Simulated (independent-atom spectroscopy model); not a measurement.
Calculated: specular X-ray reflectivity by Parratt recursion with Névot-Croce roughness and Henke factors; no beam divergence or background; θ is the grazing angle of incidence, not 2θ. Photon energy 10000 eV (λ = 1.2398 Å).

**Question.** A film of W lies on SiO₂ (density 2.2 g/cm³, roughness 0.98 nm). What thickness, density and surface roughness give this curve?

| θ (°) | log₁₀ R |
| --- | --- |
| 0.09 | -0.01 |
| 0.13 | -0.02 |
| 0.17 | -0.02 |
| 0.21 | -0.03 |
| 0.25 | -0.04 |
| 0.29 | -0.05 |
| 0.33 | -0.07 |
| 0.37 | -0.10 |
| 0.41 | -0.20 |
| 0.45 | -0.81 |
| 0.49 | -0.80 |
| 0.53 | -1.17 |
| 0.57 | -1.76 |
| 0.61 | -1.37 |
| 0.65 | -1.59 |
| 0.69 | -2.24 |
| 0.73 | -2.01 |
| 0.77 | -1.89 |
| 0.81 | -2.18 |
| 0.85 | -2.60 |
| 0.89 | -2.42 |
| 0.93 | -2.34 |
| 0.97 | -2.55 |
| 1.01 | -2.85 |
| 1.05 | -2.79 |
| 1.09 | -2.72 |
| 1.13 | -2.84 |
| 1.17 | -3.05 |
| 1.21 | -3.10 |
| 1.25 | -3.05 |
| 1.29 | -3.11 |
| 1.33 | -3.25 |
| 1.37 | -3.33 |
| 1.41 | -3.33 |
| 1.45 | -3.36 |
| 1.49 | -3.44 |
| 1.53 | -3.52 |
| 1.57 | -3.56 |
| 1.61 | -3.59 |
| 1.65 | -3.64 |
| 1.69 | -3.71 |
| 1.73 | -3.76 |
| 1.77 | -3.79 |
| 1.81 | -3.83 |
| 1.85 | -3.88 |
| 1.89 | -3.93 |
| 1.93 | -3.97 |
| 1.97 | -4.01 |
| 2.01 | -4.05 |
| 2.05 | -4.10 |

**Answer.** The curve was made with thickness 19.2 nm, density 18.6 g/cm³ and roughness 0.17 nm. In a fit the fringe spacing fixes the thickness, the fringe contrast, and the critical angle where the film's is the higher one, the density, and the decay at high angle the roughness. Three successive clear minima on this grid, from 0.85° to 1.21°, give λ/(2Δsin θ) ≈ 20 nm without a refraction correction.
